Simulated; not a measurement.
## Ra₂BrN (space group R-3m, from a cell of Ba2BrN)

Computed with an electronic-structure code (plane waves, PAW, 600 eV cutoff): PBE, scalar-relativistic, no spin polarisation, Γ-centred 10×10×10 mesh, 0.05 eV Gaussian smearing. The datasets are the program's generated set soft_2.

```cif
data_structure
_symmetry_space_group_name_H-M 'R-3m:H'
_symmetry_Int_Tables_number 166
_cell_length_a 4.2818
_cell_length_b 4.2818
_cell_length_c 24.7218
_cell_angle_alpha 90.000
_cell_angle_beta 90.000
_cell_angle_gamma 120.000
_cell_volume 392.52
loop_
_atom_site_label
_atom_site_type_symbol
_atom_site_symmetry_multiplicity
_atom_site_Wyckoff_symbol
_atom_site_fract_x
_atom_site_fract_y
_atom_site_fract_z
_atom_site_occupancy
Ra1 Ra 6 c 0.33333 0.66667 0.89517 1
Br1 Br 3 a 0.00000 0.00000 0.00000 1
N1 N 3 b 0.66667 0.33333 0.83333 1
```

The start was a prototype's sites filled with these elements, not a measured cell.

The cell above was scaled in volume, and shape and atoms were relaxed at each volume within its symmetry. Energies are counted from the cell above.

```
V (Å³/atom)  ΔE (meV/atom)  P from the stress (GPa)
     30.911          11.55                     2.16
     31.402           5.95                     1.51
     32.056           1.45                     0.72
     32.710           0.00                     0.01
     33.364           1.29                    -0.63
     34.018           5.05                    -1.20
     35.000          14.73                    -1.94
     35.981          28.61                    -2.57
```

Do the energies and the pressures agree? Compare −ΔE/ΔV between neighbouring points (1 meV/Å³ = 0.1602 GPa) with the mean of their pressures.

```
interval (Å³/atom)  −ΔE/ΔV (GPa)  mean P (GPa)
    30.91 to 31.40           1.8           1.8
    31.40 to 32.06           1.1           1.1
    32.06 to 32.71           0.4           0.4
    32.71 to 33.36          -0.3          -0.3
    33.36 to 34.02          -0.9          -0.9
    34.02 to 35.00          -1.6          -1.6
    35.00 to 35.98          -2.3          -2.3
```
They differ by 0.01 GPa at most.

What do the two routes give for V0, B0 and B0′?

A third-order Birch–Murnaghan fit of the energies: V0 = 32.72 Å³/atom, B0 = 33 GPa, B0′ = 4.5. A polynomial of P in ln V, with B = −dP/d ln V at P = 0: V0 = 32.72 Å³/atom, B0 = 34 GPa, B0′ = 4.4.

B0·V0 = 33.5 GPa × 32.72 Å³ = 6.84 eV/atom sets the scale: near the minimum ΔE ≈ ½ B0 V0 x², with x = V/V0 − 1, and a pressure of 0.3 GPa squeezes the volume by about 1 %. At the ends of the curve: x = −5.5 % predicts 10.4 meV/atom and the run gives 11.5; x = +10.0 % predicts 34.1 meV/atom and the run gives 28.6. The curve is steeper than the parabola on the compressed side and flatter on the expanded side: the bulk modulus rises with pressure.

 Scalar-relativistic only: spin–orbit splittings of the heavy atoms' levels are missing.

Wall-clock times with 4 atoms in the input, where recorded: PBE single point, 55 s; PBE fixed-volume relaxation (7 runs), 56 to 68 s each. They ran on 2 threads (processor not recorded). The times give a sense of scale, and aren't a controlled comparison. The program was a development build.
